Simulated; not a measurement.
# Calculated with an electronic-structure code: BrO$_{2}$F$_{6}$, settings compared

The input file (plane waves):

```yaml
crystal:
  lattice:
    - [5.384056, 0.0, 0.0]
    - [-2.692028, 4.662732, 0.0]
    - [0.0, 0.0, 4.336361]
  atoms:
    - { symbol: Br, position: [0.0, 0.0, 0.0] }
    - { symbol: O, position: [0.6667, 0.3333, 0.3072] }
    - { symbol: O, position: [0.3333, 0.6667, 0.6928] }
    - { symbol: F, position: [0.144, 0.856, 0.2083] }
    - { symbol: F, position: [0.144, 0.288, 0.2083] }
    - { symbol: F, position: [0.712, 0.856, 0.2083] }
    - { symbol: F, position: [0.856, 0.144, 0.7917] }
    - { symbol: F, position: [0.288, 0.144, 0.7917] }
    - { symbol: F, position: [0.856, 0.712, 0.7917] }
  symmetry: { tolerance: 0.0003 }
kpoints:
  mp_grid: { grid: [4, 4, 4], shift: [0, 0, 0] }
magnetization:
  spin_polarized: false
scf:
  occupations: { method: cold, width: 0.0821 }
hamiltonian:
  pseudopotentials: { kind: paw }
  xc: pbe
basis:
  ecutwfc: 420
output:
  forces: true
  stress: true
  eigenvalues: true
  write_density: true
  write_potential: true
  elf: true
  volumetric_format: npy
```

Launch command:

```bash
dft run input.yaml --threads 1 --pin off --max-ram 2560MiB --backend cpu --events-out ev --progress --plain --runs-dir out
```

Origin of the cell: a known structure type with other elements, at an estimated volume, so it need not be a known compound.

Output of this run (shortened):

```
Warning: the atoms were moved onto the symmetric positions of the space group found under crystal.symmetry.tolerance 3.0e-4 (fractional; no operation is sought that the atoms, as they stand i […]
Pseudopotentials: kind: paw
Pseudopotential: Br, paw, valence charge 7, recommended cutoff 420 eV (normal), Br.paw
Pseudopotential: O, paw, valence charge 6, recommended cutoff 420 eV (normal), O.paw
Pseudopotential: F, paw, valence charge 7, recommended cutoff 420 eV (normal), F.paw
Functional definition: PBE
  exchange = pbe_x(kappa = kappa, mu = beta*pi^2/3)
  correlation = pbe_c(beta = beta)
Crystal: 9 atoms, lattice volume = 108.862 Å³
Basis set: ecut = 420 eV, 2133 PW (Γ), exchange–correlation on 72×72×60 points (8 copies of the dense FFT grid, shifted against one another)
Bands: 40, of which v1, the nominal top of the filled ones, is band 31 counted from 1 (30 counted from 0)
Symmetry: 12 space group operations
[… 8 lines left out …]
Initial density: superposition of atomic densities (neutral atoms: chi_scale 0, normalization atom), corrected by the library's trained network
Functional: x = pbe(κ = 0.804, μ = 0.219515), c = pbe(β = 0.066725)
SCF iter   1: F=—  HF=-8740.892350 eV  Δρ=3.65e-2  dr2=1.83e0  defer=19
SCF iter   2: F=—  HF=-8740.601635 eV  S|Δr|=    0.00e0  Δρ=3.48e-2  dr2=1.19e0  defer=49
SCF iter   3: F=—  HF=-8740.600674 eV  S|Δr|=    0.00e0  Δρ=6.03e-2  dr2=1.59e0  defer=49
SCF iter   4: F=—  HF=-8740.493509 eV  S|Δr|=    0.00e0  Δρ=3.17e-2  dr2=7.83e-1  defer=49
SCF iter   5: F=—  HF=-8740.385646 eV  S|Δr|=    0.00e0  Δρ=3.02e-2  dr2=3.01e-1  defer=49
[… 2 lines left out …]
SCF iter   8: F=—  HF=-8740.373381 eV  S|Δr|=    0.00e0  Δρ=1.87e-4  dr2=3.96e-5  defer=49
SCF iter   9: F=—  HF=-8740.373386 eV  S|Δr|=    0.00e0  Δρ=1.66e-4  dr2=1.49e-5  defer=49
SCF iter  10: F=—  HF=-8740.373385 eV  S|Δr|=    0.00e0  Δρ=2.43e-5  dr2=2.72e-7  defer=49
SCF iter  11: F=—  HF=-8740.373385 eV  S|Δr|=    0.00e0  Δρ=2.71e-5  dr2=2.24e-7
SCF iter  12: F=-8740.373385 eV  HF=-8740.373385 eV  S|Δr|=    0.00e0  Δρ=5.44e-6  dr2=1.16e-8
SCF 1 converged in 12 iterations: F = -8740.373385 eV  dr2 = 1.16e-8
SCF converged after 12 iterations
Stability not checked: this state was not tested for a lower state beside it, because cold or Methfessel-Paxton smearing, or corrected tetrahedra, fill the levels in a way that the test cannot read (fill_not_monotonic; […]
Free energy (F): -8740.373385 eV
Harris-Foulkes:  -8740.373385 eV  (|F-HF|=6.75e-9)
Internal energy: -8740.344935 eV  (E = F + TS)
E sigma→0 (E₀):  -8740.363902 eV
Entropy (-TS):   -0.028450 eV (-3.161 meV/atom)
Fermi energy:    2.714288 eV
--- Per-component energies (eV) ---
  E_band       = -488.423892
  E_kinetic    = 1718.946388
  E_local      = -5123.944301  (includes V_loc(G=0)·N_el)
  E_nonlocal   = 608.672473
  E_hartree    = 1839.188299
  E_xc         = -881.005184
  E_vxc        = -894.067146  (∫ρ·V_xc dr)
  E_paw        = -3764.803265  (= ΣΔE_a)
  E_vpaw       = -476.425746  (= ΣTr[D̂ρ^β])
  E_aug_tail   = 0.016836  (compensation charges beyond the density's cutoff)
  E_ewald      = -3137.416183
  E_smearing   = -0.028450  (= −TS)
  Σ components = -8740.373385   (vs F -8740.373385, Δ=0.00e0)
--- Forces (eV/Å), atoms counted from 1 ---
  atom   1  Br     0.000000    -0.000000     0.000000
  atom   2  O      0.000000    -0.000000     0.595369
[… 2 lines left out …]
  atom   5  F      0.000000     3.556508     3.090602
  atom   6  F     -3.080026    -1.778254     3.090602
  atom   7  F     -3.080026     1.778254    -3.090602
  atom   8  F      3.080026     1.778254    -3.090602
  atom   9  F     -0.000000    -3.556508    -3.090602
  max |Σ_I F_I| component: 1.33e-15 eV/Å
--- Stress (GPa, compression-positive) ---
       24.830777       0.000000       0.000000
        0.000000      24.830777      -0.000000
        0.000000      -0.000000      28.366068
  P = ⅓ Tr σ = 26.0092 GPa (260.092 kbar)
```

The same input was run again with these changes:

1. `scf.convergence.dr2_threshold` default → 1.0e-09; `hamiltonian.pseudopotentials` { kind: paw } → { kind: nc }
2. `basis.xc_grid` default → 1; `kpoints.mp_grid.grid` [4, 4, 4] → [1, 1, 1]
3. `accuracy` default → high; `scf.lower_state_search` default → "off"
4. `scf.mixing` default → { algorithm: anderson, beta: 0.005, ndim: 1 }; `scf.max_iter` default → 60

```csv
run,end,SCF iterations,P (GPa),max force component (eV/Å),gap on mesh (eV),moment (μB),ΔE(σ→0) (meV/atom)
base,converged,12,26.01,3.557,–,–,0
1,converged,14,24.50,3.631,–,–,–
2,converged,13,29.09,3.545,–,–,102.21
3,converged,14,26.01,3.557,–,–,0.00
4,SCF not converged,60,–,–,–,–,–
```

Energies are compared only where functional, datasets, charge and starting cell are the same.

Not properties of the system: run 2 (too coarse or loose: `kpoints.mp_grid.grid` = [1, 1, 1]).

Caveats of the base run: no moments, though an odd count or open d shells may carry them; the given cell is far from equilibrium, with atoms too close or a volume far off; the k mesh is coarse if the cell is a metal.

Run 1: the cutoff lies below the datasets' advice.

The base run ran for 4.1 s on 1 thread of Intel(R) Xeon(R) Platinum 8488C (Sapphire Rapids) (shared host), peak memory 0.42 GiB, from the program's own first density.
